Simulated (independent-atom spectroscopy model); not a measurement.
Calculated thin-foil intensities (RBEB ionisation, xraylib yields and rates) for an ideal detector. Only a fixed set of main lines is modelled (Kα, Kβ; from Sc Lℓ, Lη, Lα, Lβ1-4,6,15, Lγ1-3; from Gd Mα and Mβ, which are rough), and Siegbahn partners within 80 eV are merged at their weighted mean. Lines under 0.5 % are left out. Conditions: 100 keV beam, spectrum up to 20 keV.

Question: Which composition gives this spectrum?

```csv
energy (keV),relative intensity
2.347,100.0
2.444,51.6
4.453,3.6
4.929,1.1
5.031,91.6
5.489,40.1
5.497,6.0
5.593,9.1
5.660,0.83
5.851,15.0
6.327,6.7
6.610,3.6
9.184,2.7
10.450,5.3
10.551,46.7
12.142,0.68
12.307,2.3
12.614,17.5
12.620,10.0
12.794,2.5
14.765,3.6
15.097,0.58
15.216,0.69
```

In this model the signal per atom, relative to the largest, is 1.00 for the peak at 2.347, 0.550 for the peak at 5.031.

A. Pr₁₀Pb₃
B. Pr₃Pb
C. PrPb₂
D. Pr₅Pb₃

Answer: D. Assignments: 2.347 Pb Mα1,2, 2.444 Pb Mβ, 4.453 Pr Lℓ, 4.929 Pr Lη, 5.031 Pr Lα1,2, 5.489 Pr Lβ1, 5.497 Pr Lβ4, 5.593 Pr Lβ3, 5.660 Pr Lβ6, 5.851 Pr Lβ2,15, 6.327 Pr Lγ1, 6.610 Pr Lγ2,3, 9.184 Pb Lℓ, 10.450 Pb Lα2, 10.551 Pb Lα1, 12.142 Pb Lβ6, 12.307 Pb Lβ4, 12.614 Pb Lβ1, 12.620 Pb Lβ2,15, 12.794 Pb Lβ3, 14.765 Pb Lγ1, 15.097 Pb Lγ2, 15.216 Pb Lγ3. Intensity over signal per atom gives Pb 100.0/1.00 ≈ 100, Pr 91.6/0.550 ≈ 170, in the ratio 3 : 5.
